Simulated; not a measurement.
A starting guess for Mg:

```xyz
2
Lattice="3.2100 0.0000 0.0000 -1.6050 2.7799 0.0000 0.0000 0.0000 5.2130" Properties=species:S:1:pos:R:3 pbc="T T T"
Mg     0.0000     1.8533     3.9098
Mg     1.6050     0.9266     1.3033
```

Problem. What pressure does DFT-r²SCAN with PAW potentials find here?

Solution. -1.1 GPa.

Problem. Cell and atoms are relaxed under the start's symmetry. What changes?

Solution. The volume shrinks by 3.0 % and the energy changes by -3 meV/atom; space group P6_3/mmc. Structure at the end of this first relaxation, on a coarse k-mesh:
```xyz
2
Lattice="3.1917 0.0000 0.0000 -1.5959 2.7641 0.0000 0.0000 0.0000 5.1171" Properties=species:S:1:pos:R:3 pbc="T T T"
Mg     0.0000     1.8427     3.8378
Mg     1.5959     0.9214     1.2793
```

Symmetry was held in the r²SCAN relaxation.

Potentials: the earlier of the program's two PAW sets. The files were generated under PBE; for other functionals the program regenerates the frozen cores, and for LDA and PBEsol the local potential too.
